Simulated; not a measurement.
# Two-dimensional WGe₂N₄, first-principles data

WGe2N4:
```
CELL_PARAMETERS angstrom
      3.02239     0.00000     0.00000
     -1.51120     2.61747     0.00000
      0.00000     0.00000    41.00000
ATOMIC_POSITIONS crystal
  N  0.33333 0.66667 0.40954
  Ge 0.66667 0.33333 0.42453
  N  0.66667 0.33333 0.47031
  W  0.00000 0.00000 0.50000
  N  0.66667 0.33333 0.52969
  Ge 0.66667 0.33333 0.57547
  N  0.33333 0.66667 0.59046
```
The layer is periodic in x and y and isolated along z.

Method: the unnamed program at the PBE level (PAW). Lattice and atoms are relaxed at this level; other levels are named.

**Structure**

* **In-plane lattice**: a = 3.022 Å
* **Distance between the outermost nuclei**: 7.42 Å

**Electronic structure**

- Band gap = 1.25 eV (indirect)
- Valence-band maximum = on the K–Γ line, 88 % of the way from K
- Conduction-band minimum = at K
- Ionisation potential (Kohn–Sham) = 5.29 eV
- Electron affinity (Kohn–Sham) = 4.03 eV
- Electron effective mass, in the valley at K = 0.30 mₑ
- Electron effective mass with spin–orbit coupling, in the valley at K = 0.26 mₑ
- Hole effective mass with spin–orbit coupling, in the valley on the K–Γ line, 88 % of the way from K = band 1: 0.56, band 2: 0.54 (mₑ), both along the K–Γ line; across the line the bands are nearly flat and the mass is not resolved
- Gap with spin–orbit coupling = 1.24 eV

Space group P-6m2 (MA2Z4 (prismatic core, outer Z over the empty site)-type). The layer was typed in or built on a layer type; whether it exists free-standing was not checked. The cell was relaxed with PBE under the symmetry of its start; whether a distortion lowers the energy is not shown. No spin polarisation was allowed. Spin–orbit coupling is left out wherever it is not named.

Potentials: the later of the program's two PAW sets.
